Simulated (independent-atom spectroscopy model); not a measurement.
Computed as the mass-weighted sum of elemental attenuation coefficients from the Elam tables.

Question: What fraction of a narrow beam of 91.1 keV photons passes 0.045 mm of ThB₂Pt₂C (density 13.474 g/cm³)?

Answer: The formula mass is 655.8 g/mol (xraylib weights).

```
element  atoms  mass fraction  μ/ρ (cm²/g)   product
     Th      1         0.3538        2.299    0.8135
      B      2         0.0330       0.1425  0.004698
     Pt      2         0.5950        6.117     3.639
      C      1         0.0183       0.1553  0.002844
```

The sum is μ/ρ = 4.460 cm²/g, so μ = 60.10 cm⁻¹ and the transmission is exp(−μt) = 0.763.
